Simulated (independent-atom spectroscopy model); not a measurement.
NaErGeO₄: X-ray fluorescence

Material: NaErGeO₄, density 5.759 g/cm³ (from a DFT-relaxed cell). Calculated with the Sherman equation for a thick sample under monochromatic light: primary fluorescence only, ideal detector. Only a fixed set of main lines is modelled (Kα, Kβ; from Sc Lℓ, Lη, Lα, Lβ1-4,6,15, Lγ1-3; from Gd Mα and Mβ, which are rough), and Siegbahn partners within 80 eV are merged at their weighted mean. Lines under 1 keV or 0.3 % are left out.

Conditions: 15 keV photons, incidence 45°, take-off 45° from the surface.

```tsv
energy (keV)	assignment	relative intensity	depth (μm)
1.405	Er Mα1,2	0.53	0.46
6.151	Er Lℓ	2.0	4.9
6.944	Er Lα1,2	57.7	6.0
7.058	Er Lη	0.98	6.2
7.745	Er Lβ4	7.2	7.1
7.811	Er Lβ1	42.3	7.2
7.909	Er Lβ6	0.71	7.3
7.939	Er Lβ3	10.1	7.3
8.189	Er Lβ2,15	12.5	7.7
9.088	Er Lγ1	5.8	5.6
9.412	Er Lγ2,3	2.9	4.9
9.876	Ge Kα1,2	100.0	4.8
10.980	Ge Kβ1,3	17.2	5.8
11.101	Ge Kβ2	0.38	5.9
```

The depth is the 1/e sampling depth of each line in this geometry.

No peak is listed for Na, O: its lines are not excited, lie outside the range or fall under the cut.
